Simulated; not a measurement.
Relaxed HfS₂ (CdI2 type):

```
CELL_PARAMETERS angstrom
      3.54747     0.00000     0.00000
     -1.77374     3.07220     0.00000
      0.00000     0.00000     5.57681
ATOMIC_POSITIONS crystal
  Hf 0.00000 0.00000 0.00000
  S  0.33333 0.66667 0.26190
  S  0.66667 0.33333 0.73810
```

Level of theory: PBEsol-D3(BJ) (plane waves to 420 eV, PAW, scalar-relativistic). k mesh 9×9×5 (Γ-centred), Fermi-Dirac smearing 0.05 eV. As the smearing reaches across the gap at some points, energies and forces of such displacements shift with the k mesh and the smearing. HfS2 is run without spin polarisation. HfS2 was relaxed with its symmetry unable to fall. Spin-orbit coupling is left out, though Hf is heavy.

One atom of the cell was then moved (with its periodic images), all else fixed, and the forces (eV/Å) came out as:

```tsv
atom	Fx	Fy	Fz
Hf1	0.000	0.000	-1.019
S2	0.000	0.000	-0.321
S3	0.000	0.000	1.340
```

**Question.** Which atom was moved, and by which vector (Å)?

**Answer.** S3, by (0.00, 0.00, -0.13), 0.13 Å in all.

(A displaced cell: forces are minus the slopes of the energy, force constants its curvatures, and phonons follow from these.)
